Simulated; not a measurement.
# One geometry of TaO3, one setting changed: fraction of exact exchange

Method: DFT HSE06, scalar-relativistic, plane waves, PAW. The atoms stay where they are, in a cell that isn't relaxed at these levels; pressure is positive in compression. Site moments are spin moments in atom-centred spheres that scale with the neighbour distance. Spin–orbit coupling is left out, which matters for the gaps of heavy elements.

```
CELL_PARAMETERS angstrom
3.96034 0.00000 0.00000
0.00000 3.96034 0.00000
0.00000 0.00000 3.96034
ATOMIC_POSITIONS crystal
Ta 0.50000 0.50000 0.50000
O 0.00000 0.50000 0.50000
O 0.50000 0.50000 0.00000
O 0.50000 0.00000 0.50000
```

The plane-wave cutoff is 420 eV, the Γ-centred k-mesh is 6×6×6 and the occupation rule is Gaussian smearing, 0.1 eV. The list of starting moments (μB, in atom order) is 0 0.35 0.35 0.35. The check for lower electronic states after the SCF is asked for but not made.

```json
{"fraction of exact exchange": "0.05", "gap on mesh (eV)": "metal", "P (GPa)": "-1.6", "site moments (μB)": "Ta -0.05, O +0.34 (×3)"}
{"fraction of exact exchange": "0.25", "gap on mesh (eV)": "metal", "P (GPa)": "-5.7", "site moments (μB)": "Ta -0.08, O +0.37 (×3)"}
{"fraction of exact exchange": "0.35", "gap on mesh (eV)": "metal", "P (GPa)": "-7.7", "site moments (μB)": "Ta -0.08, O +0.39 (×3)"}
{"fraction of exact exchange": "0.5", "gap on mesh (eV)": "metal", "P (GPa)": "-10.5", "site moments (μB)": "Ta -0.10, O +0.41 (×3)"}
```

Time and hardware: 4 timed runs behind this (inputs of 4 atoms) took 2.1 to 2.2 min of wall time each, on one thread of Arm Neoverse V2. Launch command: `dft run input.yaml --threads 1 --pin off --max-ram 2560MiB --backend cpu --events-out ev --progress --plain --runs-dir out`. The hosts were shared, and the program was a development build.
